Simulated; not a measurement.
CrAgS₂:
```
CrAgS2
1.0
    1.73786     1.00335     6.66519
   -1.73786     1.00335     6.66519
    0.00000    -2.00671     6.66519
Cr Ag S
1 1 2
Direct
  0.00098   0.00098   0.00098
  0.15357   0.15357   0.15357
  0.73406   0.73406   0.73406
  0.27279   0.27279   0.27279
```
The run is spin-polarised; directions of the spins, atom by atom: ↑ 0 0 0.

Relaxed with PBEsol. Special points in fractions of this cell's reciprocal vectors: Γ (0.000, 0.000, 0.000); T (0.500, 0.500, 0.500); H2 (0.818, 0.182, 0.500); H0 (0.500, -0.182, 0.182); L (0.500, 0.000, 0.000); S0 (0.341, -0.341, 0.000); S2 (0.659, 0.000, 0.341); F (0.500, 0.000, 0.500).

Question: List the band energies nearest the valence-band maximum at these points for the unnamed program at the PBEsol level (PAW).

Answer: In eV from the valence-band maximum; about four levels below and three above (degenerate sets whole), none deeper than 8.9 eV; points with the same levels are listed once.

| k | below | above |
|---|---|---|
| Γ ↑ | -1.39 -1.39 -1.07 -0.26 -0.26 | 1.99 2.32 2.32 |
| T ↑ | -1.36 -1.36 -0.66 -0.66 -0.33 | 2.54 2.54 3.78 |
| H2 ↑ | -1.94 -1.13 -0.48 -0.42 | 1.19 1.76 3.96 |
| L ↑ | -1.68 -1.31 -0.82 -0.60 | 1.57 1.91 4.02 |
| S0 ↑ | -1.98 -1.14 -0.48 -0.41 | 1.14 1.76 3.97 |
| F ↑ | -1.82 -1.18 -0.81 -0.65 | 2.22 2.42 2.72 |
| Γ ↓ | -2.95 -2.95 -1.36 -0.24 -0.24 | 1.06 1.15 1.15 |
| T ↓ | -2.61 -2.61 -0.65 -0.65 | 1.17 1.17 1.97 |
| H2 ↓ | -3.09 -2.76 -1.91 -1.59 | 1.51 1.94 2.15 |
| L ↓ | -2.83 -2.60 -1.94 -1.57 | 0.75 2.08 2.21 |
| S0 ↓ | -2.98 -2.86 -1.90 -1.63 | 1.51 2.00 2.13 |
| F ↓ | -2.42 -2.36 -2.06 -1.66 | 0.49 2.12 2.25 |

Space group R3m. The first step of the workflow began from a Materials Project structure, measured or hypothetical; the Crystallography Open Database files this formula in space group No. 160, but the cells were not matched. Its standing as an ambient phase is unchecked. The PBEsol relaxation kept the symmetry of its start; its stability against distortions is not shown here. The final state is ferromagnetic, chosen from 2 collinear starts compared on coarse meshes (ties went to the first, and starts can fall back to one state), not a proven ground state. No Hubbard U is applied. Spin–orbit coupling is left out wherever it is not named.

Potentials: the later of the program's two PAW sets.
